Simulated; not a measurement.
Q: Net moment from PBE minus that from r²SCAN (μB/atom), each on its own relaxed cell (plane waves, PAW; no spin–orbit coupling, no Hubbard U), over 30 phases of the class «intermetallics»: what sign and size do you expect?

A: Mean -0.11 μB/atom, median -0.07 μB/atom, mean absolute 0.11 μB/atom; eight in ten lie between -0.19 and -0.02 μB/atom, and 3 % are above zero.

The phases are those computed here (of each formula those with measured values and the lowest at some level), not a balanced benchmark, and neither functional is the truth. Pairs that end in unlike spin orders or unlike minima (c/a over 6 % apart, 30 % for weakly bound crystals), magnets with 4f shells, solids of gases and phases set aside for tests are left out.

Moments are those of the spin orders computed, without U. 1 relaxed far from the usual cell at some level.

Spin orders computed, not proven ground states: FeNi3, Cu3Au type with PBE ferromagnetic; FeNi3, Cu3Au type with r²SCAN ferromagnetic; AlNi3, Cu3Au type with PBE ferromagnetic; AlNi3, Cu3Au type with r²SCAN ferromagnetic. All cells were relaxed under the symmetry of their starts (and spin orders); stability against distortions was not tested throughout.

Potentials: the later of the program's two PAW sets.

The program is a plane-wave DFT code.
